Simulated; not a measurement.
The relaxed structure here is a generated cell of Cu: the first start was made by placing the elements on the sites of a structure type, and the end was not matched to a known phase here, so it may be hypothetical. Known forms of Cu include space group No. 225.

One stationary structure of Cu. Space group Pm-3n (No. 223). Calculation: PBEsol (plane waves to 420 eV, PAW, scalar-relativistic).

Space group Pm-3n (No. 223); a = b = c = 4.5282 Å, α = β = γ = 90.00°

| atom | site | symmetry | x | y | z |
|---|---|---|---|---|---|
| Cu | 6c | -4m.2 | 0.0000 | 0.5000 | 0.2500 |
| Cu | 2a | m-3. | 0.0000 | 0.0000 | 0.0000 |

| Item | Result |
|---|---|
| Volume per atom | 11.61 Å³ |
| Band gap | no gap (metallic) |
| Density of states at the Fermi level | about 0.28 states/eV/atom (0.05 eV Fermi–Dirac broadening, 10×10×10 k-mesh) |
| Shortest distances | Cu–Cu 2.26 Å |
| k-mesh | 10×10×10 |

No spin polarisation in the result.

The run could not lose the symmetry of its start: the end is stationary, and may be a saddle point rather than a minimum.

All atoms sit on sites fixed by symmetry, so only the cell could relax.
